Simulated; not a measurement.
Input:

Input:
```yaml
crystal:
  lattice:
    - [1.3786221475, 0.795947868, 6.6713418347]
    - [-1.3786221475, 0.795947868, 6.6713418347]
    - [0.0, -1.5918957359, 6.6713418347]
  atoms:
    - { symbol: Re, position: [0.0, 0.0, 0.0] }
    - { symbol: Re, position: [0.2223427123, 0.2223427123, 0.2223427123] }
    - { symbol: Re, position: [0.7776572877, 0.7776572877, 0.7776572877] }
kpoints:
  mp_grid: { grid: [17, 17, 17] }
hamiltonian:
  xc: r2scan
  dispersion: d4
  pseudopotentials: { kind: paw }
scf:
  occupations: { method: gaussian, width: 0.1 }
relax:
  f_tol: 0.01
  max_steps: 60
  cell: { stress_tol: 0.015 }
output: { eigenvalues: true }
```

Output (shortened):

```
basis.fft_grid_basis auto: the FFT boxes are laid along the combinations [[1, 0, -1], [0, 1, -1], [0, 0, 1]] of the cell's own vectors, 2.757, 2.757 and 6.859 …
Pseudopotential: Re, paw, valence charge 15
Functional definition: r2SCAN
Crystal: 3 atoms, lattice volume = 43.923 Å³
Basis set: ecut = 500 eV, 1087 PW (Γ), FFT grids on a1−a3, a2−a3, a3, exchange–correlation on 96×96×216 points (64 copies of the dense FFT grid, shifted against one another)
Bands: 27, of which v1, the nominal top of the filled ones, is band 23 counted from 1 (22 counted from 0)
Symmetry: 12 space group operations
Space group: R-3m (ITA 166), of the structure as read, at distance tolerance 3.5e-5 Å
k-points: 489 of 4913
SCF iter   1: F=—  HF=-32643.009613 eV  |F-HF|=—  |Δ(HF+E_count)|=         —  Δρ=9.93e-3  dr2=1.94e-2  dr2_τ=2.54e-1  ethr=1.77e-3  ⟨swp⟩=5.4  Hψ=51552  notcnv=0
preconditioner: auto → Kerker (q_TF=auto, 2.739 Å⁻¹)
SCF iter   2: F=—  HF=-32643.062318 eV  |F-HF|=—  |Δ(HF+E_count)|=   5.27e-2  Δρ=5.90e-3  dr2=6.17e-3  dr2_τ=7.62e-4  ethr=4.31e-5  ⟨swp⟩=2.0  Hψ=22311  notcnv=0
SCF iter   3: F=—  HF=-32643.066965 eV  |F-HF|=—  |Δ(HF+E_count)|=   4.65e-3  Δρ=7.58e-4  dr2=1.20e-4  dr2_τ=2.05e-5  ethr=1.37e-5  ⟨swp⟩=2.8  Hψ=23699  notcnv=0
SCF iter   4: F=—  HF=-32643.067090 eV  |F-HF|=—  |Δ(HF+E_count)|=   1.25e-4  Δρ=1.50e-4  dr2=9.98e-6  dr2_τ=2.79e-6  ethr=2.67e-7  ⟨swp⟩=2.0  Hψ=18483  notcnv=0
SCF iter   5: F=—  HF=-32643.067095 eV  |F-HF|=—  |Δ(HF+E_count)|=   5.30e-6  Δρ=4.74e-5  dr2=1.88e-6  dr2_τ=3.68e-7  ethr=2.22e-8  ⟨swp⟩=2.0  Hψ=18420  notcnv=0
SCF iter   6: F=—  HF=-32643.067095 eV  |F-HF|=—  |Δ(HF+E_count)|=   6.54e-9  Δρ=2.21e-5  dr2=7.08e-7  dr2_τ=8.84e-8  ethr=4.18e-9  ⟨swp⟩=2.1  Hψ=16960  notcnv=0  defer=1
SCF iter   7: F=—  HF=-32643.067095 eV  |F-HF|=—  |Δ(HF+E_count)|=   1.62e-8  Δρ=8.88e-6  dr2=1.15e-7  dr2_τ=1.12e-9  ethr=1.57e-9  ⟨swp⟩=1.1  Hψ=13077  notcnv=0  defer=1
SCF iter   8: F=-32643.067095 eV  HF=-32643.067095 eV  |F-HF|=3.99e-9  |Δ(HF+E_count)|=   3.17e-9  Δρ=2.14e-6  dr2=5.40e-9  dr2_τ=5.64e-11  ethr=2.22e-10  ⟨swp⟩=4.5  Hψ=39568  notcnv=0
SCF 1 converged in 8 iterations: F = -32643.067095 eV  dr2 = 5.40e-9
relax step   1: F+E_penalty+E_count = -32643.06709517 eV  Δ(F+E_penalty+E_count) = +0.000e0 eV  max|allowed force component| = 4.011e-3 eV/Å  Δτ_max = 0.0000 Å  P = -0.175 GPa  Ω = 43.923 Å³  (8 SCF iters, dr2 threshold 1.00e-7 eV, accepted)
Crystal: 3 atoms, lattice volume = 43.849 Å³
iter 1 solved again at ethr=9.61e-8 eV; its pass at ethr=3.10e-3 eV (dr2=4.33e-5 eV) is discarded
SCF iter   1: F=—  HF=-32643.066638 eV  |F-HF|=—  |Δ(HF+E_count)|=         —  Δρ=3.80e-4  dr2=5.16e-5  dr2_τ=6.26e-4  ethr=9.61e-8  ⟨swp⟩=3.0  Hψ=69869  notcnv=0
preconditioner: auto → Kerker (q_TF=auto, 2.740 Å⁻¹)
SCF iter   2: F=—  HF=-32643.067012 eV  |F-HF|=—  |Δ(HF+E_count)|=   3.74e-4  Δρ=1.83e-4  dr2=9.44e-6  dr2_τ=1.26e-6  ethr=9.61e-8  ⟨swp⟩=2.0  Hψ=23275  notcnv=0
SCF iter   3: F=—  HF=-32643.067013 eV  |F-HF|=—  |Δ(HF+E_count)|=   4.78e-7  Δρ=6.51e-5  dr2=1.68e-6  dr2_τ=2.60e-7  ethr=2.10e-8  ⟨swp⟩=2.2  Hψ=17284  notcnv=0
SCF iter   4: F=—  HF=-32643.067012 eV  |F-HF|=—  |Δ(HF+E_count)|=   1.17e-7  Δρ=1.98e-5  dr2=2.74e-7  dr2_τ=5.23e-8  ethr=3.73e-9  ⟨swp⟩=2.2  Hψ=17508  notcnv=0
SCF iter   5: F=-32643.067012 eV  HF=-32643.067012 eV  |F-HF|=3.37e-9  |Δ(HF+E_count)|=   2.69e-8  Δρ=8.20e-6  dr2=2.04e-8  dr2_τ=2.23e-9  ethr=5.41e-10  ⟨swp⟩=4.1  Hψ=42822  notcnv=0
SCF 2 converged in 5 iterations: F = -32643.067012 eV  dr2 = 2.04e-8
relax step   2: F+E_penalty+E_count = -32643.06701236 eV  Δ(F+E_penalty+E_count) = +8.281e-5 eV  max|allowed force component| = 1.384e-3 eV/Å  Δτ_max = 0.0004 Å  P = +0.490 GPa  Ω = 43.849 Å³  energy of the carried Pulay correction = +1.730e-5 eV  (5 SCF …
Crystal: 3 atoms, lattice volume = 43.903 Å³
iter 1 solved again at ethr=3.07e-8 eV; its pass at ethr=3.10e-3 eV (dr2=1.38e-5 eV) is discarded
SCF iter   1: F=—  HF=-32643.066978 eV  |F-HF|=—  |Δ(HF+E_count)|=         —  Δρ=2.21e-4  dr2=1.68e-5  dr2_τ=2.58e-4  ethr=3.07e-8  ⟨swp⟩=3.0  Hψ=70380  notcnv=0
preconditioner: auto → Kerker (q_TF=auto, 2.740 Å⁻¹)
SCF iter   2: F=—  HF=-32643.067146 eV  |F-HF|=—  |Δ(HF+E_count)|=   1.68e-4  Δρ=1.08e-4  dr2=2.92e-6  dr2_τ=4.63e-7  ethr=3.07e-8  ⟨swp⟩=2.0  Hψ=23673  notcnv=0
SCF iter   3: F=—  HF=-32643.067145 eV  |F-HF|=—  |Δ(HF+E_count)|=   6.52e-7  Δρ=3.91e-5  dr2=6.09e-7  dr2_τ=1.04e-7  ethr=6.50e-9  ⟨swp⟩=2.3  Hψ=17419  notcnv=0
SCF iter   4: F=—  HF=-32643.067145 eV  |F-HF|=—  |Δ(HF+E_count)|=   2.22e-8  Δρ=1.18e-5  dr2=8.16e-8  dr2_τ=1.70e-8  ethr=1.35e-9  ⟨swp⟩=2.2  Hψ=17276  notcnv=0
SCF iter   5: F=—  HF=-32643.067145 eV  |F-HF|=—  |Δ(HF+E_count)|=   8.03e-9  Δρ=4.84e-6  dr2=8.15e-9  dr2_τ=8.32e-10  ethr=1.81e-10  ⟨swp⟩=1.9  Hψ=15869  notcnv=0
SCF iter   6: F=—  HF=-32643.067145 eV  |F-HF|=—  |Δ(HF+E_count)|=  7.28e-11  Δρ=9.59e-7  dr2=3.52e-10  dr2_τ=3.05e-11  ethr=1.81e-11  ⟨swp⟩=2.7  Hψ=19535  notcnv=0
SCF iter   7: F=—  HF=-32643.067145 eV  |F-HF|=—  |Δ(HF+E_count)|=  1.09e-11  Δρ=3.34e-7  dr2=3.53e-11  dr2_τ=1.01e-11  ethr=1.00e-12  ⟨swp⟩=2.2  Hψ=22640  notcnv=0
SCF iter   8: F=—  HF=-32643.067145 eV  |F-HF|=—  |Δ(HF+E_count)|=  3.64e-12  Δρ=1.03e-7  dr2=3.78e-12  dr2_τ=3.23e-13  ethr=1.00e-12  ⟨swp⟩=1.0  Hψ=13203  notcnv=0
SCF iter   9: F=-32643.067145 eV  HF=-32643.067145 eV  |F-HF|=0.00e0  |Δ(HF+E_count)|=  1.09e-11  Δρ=2.96e-8  dr2=3.11e-13  dr2_τ=2.71e-14  ethr=1.00e-12  ⟨swp⟩=5.0  Hψ=52198  notcnv=0
SCF 3 converged in 9 iterations: F = -32643.067145 eV  dr2 = 3.11e-13
relax step   3: F+E_penalty+E_count = -32643.06714538 eV  Δ(F+E_penalty+E_count) = -5.021e-5 eV  max|allowed force component| = 1.490e-3 eV/Å  Δτ_max = 0.0002 Å  P = +0.003 GPa  Ω = 43.903 Å³  energy of the carried Pulay correction = +4.700e-6 eV  (9 SCF iters, accepted)
Crystal: 3 atoms, lattice volume = 43.903 Å³
iter 1 solved again at ethr=1.72e-8 eV; its pass at ethr=3.10e-3 eV (dr2=7.72e-6 eV) is discarded
SCF iter   1: F=—  HF=-32643.067140 eV  |F-HF|=—  |Δ(HF+E_count)|=         —  Δρ=1.93e-6  dr2=2.74e-10  dr2_τ=2.08e-9  ethr=1.72e-8  ⟨swp⟩=3.9  Hψ=92017  notcnv=0
preconditioner: auto → Kerker (q_TF=auto, 2.740 Å⁻¹)
SCF iter   2: F=—  HF=-32643.067140 eV  |F-HF|=—  |Δ(HF+E_count)|=   1.89e-7  Δρ=9.40e-7  dr2=6.14e-11  dr2_τ=6.54e-11  ethr=1.00e-12  ⟨swp⟩=3.0  Hψ=29320  notcnv=0
SCF iter   3: F=—  HF=-32643.067140 eV  |F-HF|=—  |Δ(HF+E_count)|=  3.64e-11  Δρ=4.36e-7  dr2=1.16e-11  dr2_τ=1.31e-11  ethr=1.00e-12  ⟨swp⟩=1.0  Hψ=13203  notcnv=0
SCF iter   4: F=-32643.067140 eV  HF=-32643.067140 eV  |F-HF|=3.64e-12  |Δ(HF+E_count)|=  1.09e-11  Δρ=3.14e-8  dr2=1.00e-12  dr2_τ=2.86e-13  ethr=1.00e-12  ⟨swp⟩=5.6  Hψ=57293  notcnv=0
SCF 4 converged in 4 iterations: F = -32643.067140 eV  dr2 = 1.00e-12
relax step   4: F+E_penalty+E_count = -32643.06714002 eV  Δ(F+E_penalty+E_count) = +5.364e-6 eV  max|allowed force component| = 1.490e-3 eV/Å  Δτ_max = 0.0000 Å  P = +0.003 GPa  Ω = 43.903 Å³  stress off target by 5.80e-3 GPa  SCF on the basis re-selected at …
basis re-selected at this cell: Δ(F+E_penalty+E_count) = +5.364e-6 eV, ΔP =  0.000 GPa vs the last step
the relaxation is at rest under the 12 symmetry operations that the run kept from its start: a minimum is not shown …
SCF converged after 4 iterations
Stability not checked: this state was not tested for a lower state beside it, because too few of the mixer's solves of this state at the end of the SCF gave a …
Free energy (F): -32643.067140 eV
Harris-Foulkes:  -32643.067140 eV  (|F-HF|=3.64e-12)
Internal energy: -32643.055785 eV  (E = F + TS)
E sigma→0 (E₀):  -32643.061463 eV
Entropy (-TS):   -0.011355 eV (-3.785 meV/atom)
Fermi energy:    24.041458 eV
--- Per-component energies (eV) ---
  E_band       = -255.243823
  E_kinetic    = 1626.724267
  E_local      = -2262.298213  (includes V_loc(G=0)·N_el)
  E_nonlocal   = 147.867934
  E_hartree    = 814.025638
  E_xc         = -1161.435382
  E_vxc        = -1023.064364  (∫ρ·V_xc dr)
  E_paw        = -26067.545910  (= ΣΔE_a)
  E_vpaw       = -425.919498  (= ΣTr[D̂ρ^β])
  E_aug_tail   = -0.000102  (compensation charges beyond the density's cutoff)
  E_vtau       = 53.394878  (kinetic-family band-sum trace: ∫τ·v_τ [+ j·A + Jᵃ·Aᵃ] dr)
  E_ewald      = -5738.326723
  E_disp       = -0.654682  (pairwise vdW)
  E_core_change = -1.412612  (= ΣΔE_core)
  E_smearing   = -0.011355  (= −TS)
  E_closure    = 0.000000  (closes the sum)
  Σ components = -32643.067140   (vs F -32643.067140, Δ=0.00e0)
  [band-id]    e_kinetic+e_local+e_nonlocal+2·e_hartree+e_vxc+e_vpaw+e_augmentation_tail+e_vtau = -255.243824   (vs E_band -255.243823, Δ=-6.02e-7)
--- Forces (eV/Å), atoms counted from 1 ---
  atom   1  Re     0.00000000     0.00000000     0.00000000
  atom   2  Re     0.00000000     0.00000000    -0.00148951
  atom   3  Re     0.00000000     0.00000000     0.00148951
  max |Σ_I F_I| component: 2.17e-19 eV/Å
--- Stress (GPa, compression-positive) ---
        0.000878       0.000000       0.000000
        0.000000       0.000878       0.000000
        0.000000       0.000000       0.005798
  P = ⅓ Tr σ = 0.0025 GPa (0.025 kbar)
--- Band table (eV; the first three rows and the last of 489) ---
  k-point 0: bands = ["-57.7984", "-57.6876", "-57.6506", "-19.4312", "-19.3857", "-18.5758", "-18.5758", "-18.4973", "-18.4973", "-18.3768", "-18.3768", "-18.3656", "13.5632", "16.7974", "16.8551", "22.0185", "22.0185", "22.0901", "22.1109", "22.3323", …
  k-point 1: bands = ["-57.7947", "-57.6852", "-57.6482", "-19.4345", "-19.3710", "-18.6065", "-18.5852", "-18.5254", "-18.5066", "-18.4132", "-18.3821", "-18.3717", "13.7172", "16.9310", "17.0187", "21.6051", "21.7653", "22.0049", "22.1326", "22.1982", …
  k-point 2: bands = ["-57.7839", "-57.6783", "-57.6412", "-19.4336", "-19.3433", "-18.6941", "-18.6119", "-18.6014", "-18.5330", "-18.5158", "-18.3976", "-18.3894", "14.1630", "17.3074", "17.4752", "20.8904", "21.1837", "21.6542", "21.9743", "22.4536", …
  k-point 488: bands = ["-57.7817", "-57.7169", "-57.6295", "-19.7182", "-18.7585", "-18.7286", "-18.6241", "-18.6054", "-18.4702", "-18.4591", "-18.4249", "-18.4094", "14.9380", "15.0638", "17.1256", "21.4369", "21.6172", "21.9466", "22.1911", "22.4026", …
--- Relaxed structure (3 steps of the walk, 2 accepted, 1 SCFs on fresh bases) ---
  F+E_penalty+E_count = -32643.06714002 eV   max|allowed force component| = 1.490e-3 eV/Å   (the final SCF, on the basis selected at the relaxed cell)
  cell:  # Å, volume = 43.9032 Å³
    - [1.3780061379294104, 0.7955922146951748, 6.674262203606494]
    - [-1.3780061379294104, 0.7955922146951748, 6.674262203606494]
    - [0.0, -1.591184429340328, 6.674262203612457]
  atoms:
    - { symbol: Re, position: [0.0, 0.0, 0.0] }
    - { symbol: Re, position: [0.2223324485126798, 0.2223324485126798, 0.22233244851267983] }
    - { symbol: Re, position: [0.77766755148732, 0.77766755148732, 0.7776675514873201] }
```

Cost: around 5 core-minutes (rough) on shared cores.

The workflow started from a Materials Project entry (that database holds measured and hypothetical structures alike); the Crystallography Open Database copy checked does not list it. It is not the phase usual at ambient conditions (space group No. 194). Symmetry was held in the r²SCAN+D4 relaxation; whether a distortion lowers the energy is not shown. No spin polarisation was allowed. The pairwise dispersion correction was not fitted to metals. Scalar-relativistic: spin–orbit coupling is off unless named, which matters more the heavier the elements.

Potentials: the later of the program's two PAW sets.

The program is a plane-wave DFT code.
